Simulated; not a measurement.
An input:

Input:
```yaml
crystal:
  lattice:
    - [3.9940803212, 0.0, 0.0]
    - [0.0, 3.9940803212, 0.0]
    - [0.0, 0.0, 3.9138313024]
  atoms:
    - { symbol: Ba, position: [0.5, 0.5, 0.5], spin: 0.0 }
    - { symbol: Ti, position: [0.0, 0.0, 0.0], spin: 0.62 }
    - { symbol: O, position: [0.5, 0.0, 0.0], spin: -0.02 }
    - { symbol: O, position: [0.0, 0.5, 0.0], spin: -0.02 }
    - { symbol: H, position: [0.0, 0.0, 0.5], spin: 0.0 }
kpoints:
  mp_grid: { grid: [10, 10, 11] }
  band_path:
    path:
      - [[0.0, 0.0, 0.0], [0.0, 0.5, 0.0], [0.5, 0.5, 0.0], [0.0, 0.0, 0.0], [0.0, 0.0, 0.5], [0.0, 0.5, 0.5], [0.5, 0.5, 0.5], [0.0, 0.0, 0.5]]  # Γ-X-M-Γ-Z-R-A-Z
      - [[0.0, 0.5, 0.0], [0.0, 0.5, 0.5]]  # X-R
      - [[0.5, 0.5, 0.0], [0.5, 0.5, 0.5]]  # M-A
    npoints: 12
basis: { xc_grid: 2 }
hamiltonian:
  xc: pbesol
  pseudopotentials: { paw: { folder: ./paw }, kind: paw }
magnetization: { spin_polarized: true }
scf:
  n_extra_bands: 10
  convergence: { dr2_threshold: 0.0000000001 }
  occupations: { method: gaussian, width: 0.05 }
checkpoint: { write: metal.run }
output:
  forces: true
  stress: true
  eigenvalues: true
  cutoff_correction: 700 eV
  dos:
    e_range: [-15.0, 12.0]
    de: 0.05
    nscf_kmesh: { grid: [16, 16, 16] }
    projected: { site_lists: { cell: [Ba, H, O, Ti] } }
```

Question: How many symmetry operations and irreducible k-points will the run report?

Answer: 16 operations, 126 of 1100 k-points.

Question: With a cutoff of 420 eV, how many plane waves at Γ?

Answer: 1229.

It took around 2.9 core-minutes (rough) on shared server cores.

Space group P4/mmm. The start of the workflow was typed in or built on a structure type; neither database checked (COD, Materials Project) lists it. Its standing as an ambient phase is unchecked. The cell was relaxed with PBEsol under the symmetry of its start; its stability against distortions is not shown here. Magnetic state: ferromagnetic, chosen from 4 collinear starts compared on coarse meshes (ties went to the first, and starts can fall back to one state), not a proven ground state. No Hubbard U is applied. The compound may be a true metal, but semilocal functionals without U, or a wrong spin order, can also close a gap. Spin–orbit coupling is left out wherever it is not named.

Potentials: the earlier of the program's two PAW sets. The files were generated under PBE; for other functionals the program regenerates the frozen cores, and for LDA and PBEsol the local potential too.

The program is a plane-wave DFT code.
